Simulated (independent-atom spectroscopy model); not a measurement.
## Y₅Ge₃: ion backscattering

Material: Y₅Ge₃, density 5.462 g/cm³ (from a DFT-relaxed cell). Simulated ion backscattering from a thin film (Rutherford cross sections with L'Ecuyer screening, mean atomic weights, no energy loss or resonances); ideal resolution, and atoms about as light as the ion give no peak.

Conditions: 1 MeV ⁴He ions, scattering angle 150°.

```
energy (keV)  assignment  relative intensity  kinematic factor  cross section (b/sr)
         814          Ge                40.4            0.8139                  6.00
         845           Y               100.0            0.8452                  8.90
```

Task: How do the shares of the listed intensity compare with the atomic fractions?

Result: Y: 71.2 % of the intensity, 62.5 % of the atoms; Ge: 28.8 % of the intensity, 37.5 % of the atoms. The Rutherford cross section grows roughly as Z².
